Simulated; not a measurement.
The relaxed structure here is a generated cell of AlAs: the first start was made by placing the elements on the sites of a structure type, and the end was not matched to a known phase here, so it may be hypothetical. Known forms of AlAs include space group No. 216.

One stationary structure of AlAs. The numbers are results of PBEsol (plane waves to 420 eV, PAW, scalar-relativistic), not measurements.

```
CELL_PARAMETERS angstrom
      5.24121     0.00000     0.00000
      0.00000     5.24121     0.00000
      0.00000     0.00000     5.24121
ATOMIC_POSITIONS crystal
  Al 0.23630 0.23630 0.23630
  Al 0.73630 0.26370 0.76370
  Al 0.76370 0.73630 0.26370
  Al 0.26370 0.76370 0.73630
  As 0.76219 0.76219 0.76219
  As 0.26219 0.73781 0.23781
  As 0.23781 0.26219 0.73781
  As 0.73781 0.23781 0.26219
```

### Question
Determine the symmetry and give the standard cell with its independent sites.

### Answer
Space group P2₁3 (No. 198); a = b = c = 5.241 Å, α = β = γ = 90.00°

| atom | site | symmetry | x | y | z |
|---|---|---|---|---|---|
| Al | 4a | .3. | 0.2363 | 0.2363 | 0.2363 |
| As | 4a | .3. | 0.7622 | 0.7622 | 0.7622 |

### Question
Give the shortest distances between elements (the closest pairs, up to four, under 3.6 Å).

### Answer
Al–As 2.62 Å.

* **Volume per atom**: 18.00 Å³
* **Density**: 4.70 g/cm³
* **Band gap**: no gap (metallic)
* **Density of states at the Fermi level**: about 0.37 states/eV/atom (0.05 eV Fermi–Dirac broadening, 9×9×9 k-mesh)

No spin polarisation in the result.

The run could not lose the symmetry of its start: the end is stationary, and may be a saddle point rather than a minimum.
